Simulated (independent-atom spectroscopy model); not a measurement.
Calculated for a thin film: kinematic factor at the mean atomic weight, Rutherford cross section in the laboratory frame with L'Ecuyer screening, area = atoms × cross section. Energy loss, isotope splitting and nuclear resonances are left out, resolution is ideal, and atoms about as light as the ion give no peak. Conditions: 3 MeV ⁷Li ions, scattering angle 170°.

Question: Every element of the compound shows at least one peak. Which elements are present, and in what ratio?

```tsv
energy (keV)	relative intensity
644	13.5
1862	56.5
2164	100.0
```

In this model the signal per atom, relative to the largest, is 0.0451 for the peak at 644, 0.565 for the peak at 1862, 1.00 for the peak at 2164.

Answer: RbNiF₃. Assignments: 644 F, 1862 Ni, 2164 Rb. Intensity over signal per atom gives F 13.5/0.0451 ≈ 300, Ni 56.5/0.565 ≈ 100, Rb 100.0/1.00 ≈ 100, in the ratio 3 : 1 : 1.
